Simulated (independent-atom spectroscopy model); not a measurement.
Electron backscattering and penetration of BaEuHfSnO₆

Material: BaEuHfSnO₆, density 7.899 g/cm³ (from a DFT-relaxed cell). Monte Carlo simulation with 6000 electron tracks, free-atom Dirac elastic cross sections and the Joy-Luo stopping power; no straggling, secondaries or channelling.

Beam tilt 0° from the normal.

```csv
beam (keV),backscatter coefficient,mean exit energy / beam energy,depth holding 99 % of tracks (nm),median deposition depth (nm),radius holding 90 % of exits (nm)
5,0.36,0.73,140,42,70
7,0.37,0.73,240,70,120
25,0.41,0.74,1700,510,950
```

Run: 1.4 s of CPU time on 1 thread of Intel(R) Xeon(R) Processor @ 2.60GHz (shared host), peak memory 0.87 GiB.
